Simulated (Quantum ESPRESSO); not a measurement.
Cs2NaScCl6, space group Fm-3m (No. 225):

```
CELL_PARAMETERS angstrom
      0.00000     5.33247     5.33247
      5.33247     0.00000     5.33247
      5.33247     5.33247     0.00000
ATOMIC_POSITIONS crystal
  Cs 0.75000 0.75000 0.75000
  Cs 0.25000 0.25000 0.25000
  Na 0.50000 0.50000 0.50000
  Sc 0.00000 0.00000 0.00000
  Cl 0.76473 0.23527 0.23527
  Cl 0.23527 0.76473 0.76473
  Cl 0.23527 0.76473 0.23527
  Cl 0.76473 0.23527 0.76473
  Cl 0.23527 0.23527 0.76473
  Cl 0.76473 0.76473 0.23527
```
Geometry: a computed entry of the Materials Project; it was not checked against measured cells. It is Cs2NaScCl6 in Fm-3m; whether this form has been observed was not checked. Stability against distortions was not tested. The run has no spin polarisation.

```
site  Wyckoff letter  site symmetry
----  --------------  -------------
Cs                 c           -43m
Na                 b           m-3m
Sc                 a           m-3m
Cl                 e            4mm
```

Cores are frozen. Against all-electron runs on small test molecules, this scheme's |Vzz| missed by −3 to −9 % on Cl.

Problem. Where does symmetry force the field gradient to vanish or to be axial, and what does PBE PAW (JTH datasets; density from pw.x of a modified build of Quantum ESPRESSO, gradients reconstructed from it by a script) give?

Solution. 
| site | by symmetry | Vzz (a.u.) | η_Q |
|---|---|---|---|
| Cs | vanishes (cubic site) | 0 | – |
| Na | vanishes (cubic site) | 0 | – |
| Sc | vanishes (cubic site) | 0 | – |
| Cl | axial, η = 0 (an axis of order 3 or more) | 0.623 | 0.00 |
